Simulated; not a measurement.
CdTe:
```
CELL_PARAMETERS angstrom
      4.52331     0.00000     0.00000
     -2.26166     3.91730     0.00000
      0.00000     0.00000    10.26369
ATOMIC_POSITIONS crystal
  Cd 0.50040 0.00000 0.66667
  Cd 0.00000 0.50040 0.33333
  Cd 0.49960 0.49960 0.00000
  Te 0.50026 0.00000 0.16667
  Te 0.00000 0.50026 0.83333
  Te 0.49974 0.49974 0.50000
```

Relaxed with PBEsol. Special points in fractions of this cell's reciprocal vectors: Γ (0.000, 0.000, 0.000); M (0.500, 0.000, 0.000); K (0.333, 0.333, 0.000); A (0.000, 0.000, 0.500); L (0.500, 0.000, 0.500); H (0.333, 0.333, 0.500).

Task: List the band energies nearest the Fermi level at these points for the unnamed program at the PBEsol with spin–orbit coupling level (PAW).

Result: In eV from the Fermi level; about four levels below and three above (degenerate sets whole), none deeper than 8.9 eV; points with the same levels are listed once.

```
k                                below                     above
-  -----------------------------------  ------------------------
Γ  -0.50 -0.50 -0.49 -0.49 -0.02 -0.02       0.00 0.00 2.30 2.30
M              -1.45 -1.45 -1.08 -1.08       1.39 1.39 1.59 1.59
K              -1.42 -1.42 -1.23 -1.22            0.95 0.95 2.41
A              -0.59 -0.59 -0.01 -0.01       1.68 1.68 1.68 1.68
L              -1.58 -1.58 -1.08 -1.08       1.09 1.09 2.04 2.04
H              -1.74 -1.74 -0.86 -0.86  2.35 2.35 2.55 2.55 2.56
```

Space group P6_222. The start of the workflow was typed in or built on a structure type; neither database checked (COD, Materials Project) lists it. It is not the phase usual at ambient conditions (space group No. 216). The cell was relaxed with PBEsol under the symmetry of its start; of distortions, only those at the zone centre were tested. Point labels and valley counts follow the cell and symmetry of the run, lower than the named group.

Potentials: the earlier of the program's two PAW sets. The files were generated under PBE; for other functionals the program regenerates the frozen cores, and for LDA and PBEsol the local potential too.
